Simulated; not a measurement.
An unnamed-code run. Input:

Unnamed-code input:
```yaml
crystal:
  lattice:
    - [5.8463257532, 3.3581251923, 0.0]
    - [-5.8463257532, 3.3581251923, 0.0]
    - [-0.1054003552, 0.0, 10.4312946885]
  atoms:
    - { symbol: Ga, position: [0.1725340611, 0.3456138744, 0.6528992523] }
    - { symbol: Ga, position: [0.8266864865, 0.1723331614, 0.8456281321] }
    - { symbol: N, position: [0.1675665537, 0.3394728287, 0.8499260579] }
    - { symbol: N, position: [0.8347926222, 0.1818772234, 0.1554776808] }
    - { symbol: Ga, position: [0.166664159, 0.3408420371, 0.1582537064] }
    - { symbol: Sc, position: [0.8350470371, 0.1671653777, 0.3671655231] }
    - { symbol: N, position: [0.1866202931, 0.3438902825, 0.3558575501] }
    - { symbol: N, position: [0.8261521269, 0.1697089071, 0.6370852454] }
    - { symbol: Ga, position: [0.6611057615, 0.3464110996, 0.5924718234] }
    - { symbol: Ga, position: [0.3408420371, 0.166664159, 0.8417462936] }
    - { symbol: N, position: [0.6547509144, 0.3122069364, 0.9042803082] }
    - { symbol: N, position: [0.3394728287, 0.1675665537, 0.1500739421] }
    - { symbol: Ga, position: [0.6649860043, 0.3232803483, 0.0929807523] }
    - { symbol: Ga, position: [0.3456138744, 0.1725340611, 0.3471007477] }
    - { symbol: N, position: [0.6624286921, 0.3455507347, 0.4041252061] }
    - { symbol: N, position: [0.3438902825, 0.1866202931, 0.6441424499] }
    - { symbol: Ga, position: [0.6564293203, 0.8262507375, 0.6599996156] }
    - { symbol: Ga, position: [0.3232803483, 0.6649860043, 0.9070192477] }
    - { symbol: N, position: [0.6556879101, 0.8407296339, 0.8686553448] }
    - { symbol: N, position: [0.3122069364, 0.6547509144, 0.0957196918] }
    - { symbol: Sc, position: [0.6641482908, 0.8340597196, 0.1334780519] }
    - { symbol: Ga, position: [0.3464110996, 0.6611057615, 0.4075281766] }
    - { symbol: N, position: [0.6579179735, 0.817088891, 0.3436331917] }
    - { symbol: N, position: [0.3455507347, 0.6624286921, 0.5958747939] }
    - { symbol: Sc, position: [0.1671653777, 0.8350470371, 0.6328344769] }
    - { symbol: Sc, position: [0.8340597196, 0.6641482908, 0.8665219481] }
    - { symbol: N, position: [0.1818772234, 0.8347926222, 0.8445223192] }
    - { symbol: N, position: [0.8407296339, 0.6556879101, 0.1313446552] }
    - { symbol: Ga, position: [0.1723331614, 0.8266864865, 0.1543718679] }
    - { symbol: Ga, position: [0.8262507375, 0.6564293203, 0.3400003844] }
    - { symbol: N, position: [0.1697089071, 0.8261521269, 0.3629147546] }
    - { symbol: N, position: [0.817088891, 0.6579179735, 0.6563668083] }
kpoints:
  mp_grid: { grid: [5, 5, 3] }
basis: { xc_grid: 2 }
hamiltonian:
  xc: pbe
  pseudopotentials: { kind: paw }
scf:
  occupations: { method: gaussian, width: 0.01 }
relax:
  f_tol: 0.01
  max_steps: 60
  cell: { stress_tol: 0.015 }
output: { eigenvalues: true }
```

Output (shortened):

```
Relaxation: its limit of steps is 60 (relax.max_steps)
Pseudopotentials: kind: paw
Pseudopotential: Ga, paw, valence charge 13
Pseudopotential: N, paw, valence charge 5
Pseudopotential: Sc, paw, valence charge 11
Functional definition: PBE
Crystal: 32 atoms, lattice volume = 409.589 Å³
Basis set: ecut = 420 eV, 8035 PW (Γ), exchange–correlation on 96×96×144 points (8 copies of the dense FFT grid, shifted against one another)
Bands: 172, of which v1, the nominal top of the filled ones, is band 140 counted from 1 (139 counted from 0)
Symmetry: 2 space group operations
Space group: C2 (ITA 5), of the structure as read, at distance tolerance 7.4e-5 Å
k-points: 24 of 75 (time reversal used)
Initial wavefunctions: pseudopotential atomic-orbital guess
Eigensolver: davidson
Functional: x = pbe(κ = 0.804, μ = 0.2195149727645171), c = pbe(β = 0.06672455060314922)
all-band conjugate gradients solve this SCF's bands
SCF 1 converged in 9 iterations: F = -60103.275730 eV  dr2 = 1.01e-8
relax step   1: F+E_penalty+E_count = -60103.27573039 eV  Δ(F+E_penalty+E_count) = +0.000e0 eV  max|allowed force component| = 4.835e-3 eV/Å  Δτ_max = 0.0000 Å  P = -0.004 GPa  Ω = 409.589 Å³  (9 SCF iters, dr2 threshold 1.00e-7 eV, accepted)
density extrapolation: transplant  |δρ|_rms = 5.978e-2 e/Å³  SAD shift = 3.107e-3 e/Å³
Crystal: 32 atoms, lattice volume = 409.649 Å³
Basis set: ecut = 420 eV, 8039 PW (Γ), exchange–correlation on 96×96×144 points (8 copies of the dense FFT grid, shifted against one another)
Initial density: handed on by an earlier stage of this run
Initial wavefunctions: those handed on with the density
SCF 2 converged in 6 iterations: F = -60103.275603 eV  dr2 = 1.49e-9
relax step   2: F+E_penalty+E_count = -60103.27560281 eV  Δ(F+E_penalty+E_count) = +1.276e-4 eV  max|allowed force component| = 4.433e-3 eV/Å  Δτ_max = 0.0007 Å  P = -0.004 GPa  Ω = 409.649 Å³  energy of the carried Pulay correction = -1.673e-4 eV  (6 SCF …
Crystal: 32 atoms, lattice volume = 409.649 Å³
Initial wavefunctions: pseudopotential atomic-orbital guess (no wavefunctions were taken with the density)
SCF 3 converged in 6 iterations: F = -60103.275831 eV  dr2 = 1.31e-11
relax step   3: F+E_penalty+E_count = -60103.27583075 eV  Δ(F+E_penalty+E_count) = -2.279e-4 eV  max|allowed force component| = 4.433e-3 eV/Å  Δτ_max = 0.0000 Å  P = -0.003 GPa  Ω = 409.649 Å³  stress off target by 8.83e-3 GPa  SCF on the basis re-selected at …
SCF converged after 6 iterations
Stability not checked: this state was not tested for a lower state beside it, because too few of the mixer's solves of this state at the end of the SCF gave a …
Free energy (F): -60103.275831 eV
Harris-Foulkes:  -60103.275831 eV  (|F-HF|=2.18e-11)
Internal energy: -60103.275831 eV  (E = F + TS)
E sigma→0 (E₀):  -60103.275831 eV
Fermi energy:    9.603723 eV
--- Per-component energies (eV) ---
  E_band       = -866.500990
  E_kinetic    = 4526.598691
  E_local      = -29344.850951  (includes V_loc(G=0)·N_el)
  E_nonlocal   = 6199.186060
  E_hartree    = 12988.557950
  E_xc         = -2203.145471
  E_vxc        = -2431.456650  (∫ρ·V_xc dr)
  E_paw        = -29776.234053  (= ΣΔE_a)
  E_vpaw       = -5793.094573  (= ΣTr[D̂ρ^β])
  E_aug_tail   = 0.000513  (compensation charges beyond the density's cutoff)
  E_ewald      = -22493.388570
  E_smearing   =  0.000000  (= −TS)
  E_closure    =  0.000000  (closes the sum)
  Σ components = -60103.275831   (vs F -60103.275831, Δ=0.00e0)
--- Forces (eV/Å), atoms counted from 1 ---
  atom   1  Ga    -0.00195829    -0.00103613     0.00060859
  atom   2  Ga     0.00037955     0.00053791    -0.00146087
  atom   3  N      0.00002839     0.00054122     0.00052583
  atom   4  N      0.00116182     0.00037721     0.00193494
  atom   5  Ga     0.00040372    -0.00013067     0.00070724
  atom   6  Sc    -0.00105079    -0.00077399    -0.00351448
  atom   7  N     -0.00084929     0.00034706    -0.00108345
  atom   8  N     -0.00101535     0.00062501     0.00220766
  atom   9  Ga     0.00305143    -0.00088323    -0.00071876
  atom  10  Ga    -0.00040372    -0.00013067    -0.00070724
  atom  11  N     -0.00008179    -0.00023918     0.00181122
  atom  12  N     -0.00002839     0.00054122    -0.00052583
  atom  13  Ga    -0.00168576     0.00089331    -0.00012713
  atom  14  Ga     0.00195829    -0.00103613    -0.00060859
  atom  15  N      0.00079012    -0.00028027     0.00112649
  atom  16  N      0.00084929     0.00034706     0.00108345
  atom  17  Ga    -0.00056542    -0.00000583     0.00168758
  atom  18  Ga     0.00168576     0.00089331     0.00012713
  atom  19  N      0.00117176    -0.00143183    -0.00286868
  atom  20  N      0.00008179    -0.00023918    -0.00181122
  atom  21  Sc     0.00208507     0.00107381     0.00443313
  atom  22  Ga    -0.00305143    -0.00088323     0.00071876
  atom  23  N      0.00025301     0.00038586    -0.00152221
  atom  24  N     -0.00079012    -0.00028027    -0.00112649
  atom  25  Sc     0.00105079    -0.00077399     0.00351448
  atom  26  Sc    -0.00208507     0.00107381    -0.00443313
  atom  27  N     -0.00116182     0.00037721    -0.00193494
  atom  28  N     -0.00117176    -0.00143183     0.00286868
  atom  29  Ga    -0.00037955     0.00053791     0.00146087
  atom  30  Ga     0.00056542    -0.00000583    -0.00168758
  atom  31  N      0.00101535     0.00062501    -0.00220766
  atom  32  N     -0.00025301     0.00038586     0.00152221
  max |Σ_I F_I| component: 5.26e-7 eV/Å
--- Stress (GPa, compression-positive) ---
       -0.008668       0.000000       0.001494
        0.000000      -0.005373       0.000000
        0.001494       0.000000       0.004662
  P = ⅓ Tr σ = -0.0031 GPa (-0.031 kbar)
  The stress holds the Pulay correction. Without it, at fixed plane waves, as pw.x and ABINIT print it: P = -0.4246 GPa
  The stress includes an estimate of the error left by incomplete SCF convergence (largest component  0.0000 GPa; it does not cover the PAW one-centre terms).
--- Band table (eV; the first three rows and the last of 24) ---
  k-point 0: bands = ["-38.9231", "-38.9228", "-38.8677", "-38.8621", "-17.7617", "-17.7458", "-17.6942", "-17.6916", "-17.6680", "-17.6653", "-17.6418", "-17.6347", "-17.5952", "-17.5838", "-17.5225", "-17.4872", "-6.4832", "-6.2213", "-6.1512", "-6.0883", …
  k-point 1: bands = ["-38.9230", "-38.9229", "-38.8677", "-38.8621", "-17.7613", "-17.7463", "-17.6945", "-17.6912", "-17.6686", "-17.6647", "-17.6417", "-17.6347", "-17.5953", "-17.5838", "-17.5222", "-17.4874", "-6.4320", "-6.3121", "-6.1117", "-6.0909", …
  k-point 2: bands = ["-38.9231", "-38.9228", "-38.8677", "-38.8621", "-17.7618", "-17.7461", "-17.6946", "-17.6917", "-17.6682", "-17.6655", "-17.6419", "-17.6347", "-17.5952", "-17.5837", "-17.5225", "-17.4872", "-6.4173", "-6.1825", "-6.1248", "-6.0812", …
  k-point 23: bands = ["-38.9230", "-38.9229", "-38.8677", "-38.8621", "-17.7620", "-17.7462", "-17.6946", "-17.6916", "-17.6703", "-17.6652", "-17.6417", "-17.6348", "-17.5951", "-17.5835", "-17.5224", "-17.4873", "-6.2345", "-6.1698", "-6.0915", "-6.0352", …
  band table: 172 of 172 bands, residual norms ≤ 1.0e-3 eV
--- Relaxed structure (2 steps of the walk, 2 accepted, 1 SCFs on fresh bases) ---
  F+E_penalty+E_count = -60103.27583075 eV   max|allowed force component| = 4.433e-3 eV/Å   (the final SCF, on the basis selected at the relaxed cell)
to start a new deck from the relaxed geometry:
  cell:  # Å, volume = 409.6486 Å³
    - [5.845825917225305, 3.357902973753029, -0.00022793054182026248]
    - [-5.845825917225305, 3.357902973753029, 0.00022793054182026232]
    - [-0.10579802851809889, -2.6850384189024685e-19, 10.434403430295065]
  atoms:
    - { symbol: Ga, position: [0.17254156950529753, 0.34566931927850064, 0.6528868403414488] }
    - { symbol: Ga, position: [0.8266323917582427, 0.17234306096585272, 0.845574400174474] }
    - { symbol: N, position: [0.1675407969391569, 0.33947071613949553, 0.8498677672826306] }
    - { symbol: N, position: [0.8347587941924025, 0.18183672908666795, 0.15551254463574843] }
    - { symbol: Ga, position: [0.16665305809037434, 0.3408383829229761, 0.1583057291683073] }
    - { symbol: Sc, position: [0.8351011472657086, 0.16718643237478656, 0.3671303157349857] }
    - { symbol: N, position: [0.1866815923752548, 0.34393527829841186, 0.3558453324180914] }
    - { symbol: N, position: [0.8261477070930797, 0.16973947267706874, 0.6370969603065403] }
    - { symbol: Ga, position: [0.661138915598945, 0.3464639077330843, 0.5924424349809386] }
    - { symbol: Ga, position: [0.3408383829229761, 0.16665305809037434, 0.8416942708316926] }
    - { symbol: N, position: [0.6547114847200086, 0.3121871909620807, 0.9043041910849151] }
    - { symbol: N, position: [0.33947071613949553, 0.16754079693915688, 0.15013223271736928] }
    - { symbol: Ga, position: [0.664956763572955, 0.32324031529510555, 0.09296500578720013] }
    - { symbol: Ga, position: [0.34566931927850064, 0.17254156950529753, 0.34711315965855116] }
    - { symbol: N, position: [0.662489665150984, 0.3455400799952732, 0.4041408078756566] }
    - { symbol: N, position: [0.3439352782984119, 0.1866815923752548, 0.6441546675819084] }
    - { symbol: Ga, position: [0.6564119516578502, 0.8262617564686157, 0.6600065235743451] }
    - { symbol: Ga, position: [0.32324031529510555, 0.664956763572955, 0.9070349942127998] }
    - { symbol: N, position: [0.6556344444126799, 0.8407049113747794, 0.8686005199950712] }
    - { symbol: N, position: [0.31218719096208075, 0.6547114847200086, 0.09569580891508501] }
    - { symbol: Sc, position: [0.6641142896199567, 0.8340093415601318, 0.1335314627085336] }
    - { symbol: Ga, position: [0.3464639077330843, 0.6611389155989451, 0.4075575650190612] }
    - { symbol: N, position: [0.6579447222291077, 0.817113810585165, 0.3436027168896698] }
    - { symbol: N, position: [0.3455400799952732, 0.6624896651509841, 0.5958591921243434] }
    - { symbol: Sc, position: [0.16718643237478656, 0.8351011472657085, 0.6328696842650142] }
    - { symbol: Sc, position: [0.8340093415601318, 0.6641142896199567, 0.8664685372914662] }
    - { symbol: N, position: [0.181836729086668, 0.8347587941924024, 0.8444874553642514] }
    - { symbol: N, position: [0.8407049113747794, 0.6556344444126799, 0.13139948000492893] }
    - { symbol: Ga, position: [0.17234306096585272, 0.8266323917582425, 0.15442559982552603] }
    - { symbol: Ga, position: [0.8262617564686158, 0.65641195165785, 0.3399934764256548] }
    - { symbol: N, position: [0.16973947267706874, 0.8261477070930796, 0.36290303969345966] }
    - { symbol: N, position: [0.817113810585165, 0.6579447222291077, 0.6563972831103302] }
```

Cost: about 12 core-minutes (a rough figure) on shared cores.

The start of the workflow was typed in or built on a structure type; neither database checked (COD, Materials Project) lists it. Its standing as an ambient phase is unchecked. The PBE relaxation kept the symmetry of its start; its stability against distortions is not shown here. The run is not spin-polarised. Scalar-relativistic: spin–orbit coupling is off unless named, which matters more the heavier the elements.

Potentials: the later of the program's two PAW sets.

The unnamed code is a plane-wave DFT program.
